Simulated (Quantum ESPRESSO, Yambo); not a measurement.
A free-standing WS$_{2}$ monolayer (symmetry P-6m2, slab cell 16.1 Å high): one geometry, one set of PBE (Quantum ESPRESSO, PseudoDojo norm-conserving, 74 Ry, without SOC) orbitals, self-energies from Yambo (6×6×1 Γ-centred k mesh, bands 2 to 95 and a 6 Ry block in the screening, 95 bands in G with the Bruneval-Gonze terminator, plasmon pole fitted at 27.2 eV, slab-truncated Coulomb interaction, stochastic integration of W near q = 0).

```csv
level,gap K → K (eV)
PBE (Quantum ESPRESSO),1.92
exchange only (Hartree-Fock self-energy on PBE orbitals),?
"G0W0@PBE, plasmon pole",2.83
```

**Question.** Some entries are withheld; supply them.

**Answer.** 
- exchange only (Hartree-Fock self-energy on PBE orbitals), gap K → K (eV): 6.75

Bare exchange has no screening and gives the widest gap.

Convergence of the G0W0 settings was not tested.

Geometry relaxed with PBE+D3(BJ); primitive cell a = 3.1592 Å, b = 3.1592 Å, c = 16.1000 Å, α = 90.00°, β = 90.00°, γ = 120.00°.
